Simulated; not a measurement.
Values for one crystal, relaxed and computed with PBEsol in a plane-wave PAW code; other levels are named.

```yaml
volume_per_atom: 17.64 Å³
electronic_character: metallic (no gap)
highest_zone_centre_frequency: 399 cm⁻¹
Poisson's ratio: 0.22
Young's modulus: 181 GPa
debye_temperature_from_the_elastic_constants: 587 K
Bulk modulus (Birch–Murnaghan fit): 108 GPa
```

Task: Pick the material that matches.
(A) Mn3SiN, anti-perovskite
(B) SiC2, P4_2/mmc (Si on 2e, C on 4i)
(C) ScB2, MoSi2 or CaC2 type
(D) ScSi, Cmcm (Sc on 4c, Si on 4c)

Result: D, ScSi, Cmcm (Sc on 4c, Si on 4c)

The first step of the workflow began from a Materials Project structure, measured or hypothetical; the Crystallography Open Database copy checked does not list it. Its standing as an ambient phase is unchecked. Symmetry was held in the PBEsol relaxation; its stability against distortions is not shown here. No spin polarisation was allowed. As this level gives no gap, shear constants depend on the k-mesh and smearing (Fermi–Dirac, 0.1 eV here). As this level gives no gap, phonon frequencies hold no LO–TO term and depend on the k-mesh and smearing (Fermi–Dirac, 0.1 eV here).

Potentials: the earlier of the program's two PAW sets. The files were generated under PBE; for other functionals the program regenerates the frozen cores, and for LDA and PBEsol the local potential too.
